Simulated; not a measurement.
# How far is this BaS from the hull?

The calculation used DFT PBE, scalar-relativistic, plane waves, PAW. All cells share a 420 eV cutoff and Γ-centred k meshes spaced at most about 0.3 Å⁻¹ (2π included). No spin polarisation.

The zero of energy is the elements' standard structures at the same level; no fitted shifts are applied.

These are static total energies at zero pressure. The reference form of S is held partly by dispersion forces, which this level lacks.

The competitors are the elements and 3 reference phases of this chemical system (from databases or known types: BaS, BaS2, BaS3), relaxed at the same level; other known phases may be missing.

The candidate was reached from: random cell.

```yaml
crystal:
  lattice:
    - [4.36573, 0.00000, 0.00000]
    - [-2.18287, 3.78084, 0.00000]
    - [0.00000, 0.00000, 3.97809]
  atoms:
    - { symbol: Ba, position: [0.00000, 0.00000, 0.50000] }
    - { symbol: S, position: [0.66667, 0.33333, 0.00000] }
```

Task: Is it stable, and against what?

Result: Not the lowest form: another structure of the same formula lies lower. Its formation energy is -1.996 eV/atom. The lowest competing phase at this composition is this:

```csv
phase,space group,source,share of atoms,ΔE_f (eV/atom)
BaS,Fm-3m (No. 225),textbook type,1.0000,-2.133
```

The candidate lies 137 meV/atom above this phase. The candidate matches no cell in the subsets of the Crystallography Open Database and the Materials Project at hand. It is metastable at best. Checks: no imaginary mode on a 3×3×4 q mesh. It has the tungsten carbide type.
